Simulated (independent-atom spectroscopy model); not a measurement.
Computed as the mass-weighted sum of elemental attenuation coefficients from the Elam tables. Densities come from database cells, mostly DFT-relaxed, and some compounds are hypothetical. Photon energy 140.5 keV.

Q: Order these materials by μ/ρ (cm²/g), smallest first.
A. CdHg₂SO₆ (6.795 g/cm³)
B. TiNbB₄ (5.699 g/cm³)
C. NaTi₃F₁₀ (2.974 g/cm³)
D. Sb₂Os (11.305 g/cm³)
E. CsLiCl₂ (2.921 g/cm³)
F. DySiPd₂ (9.59 g/cm³)

A: C (0.1503), B (0.3091), E (0.6173), F (0.8879), D (1.285), A (1.547).
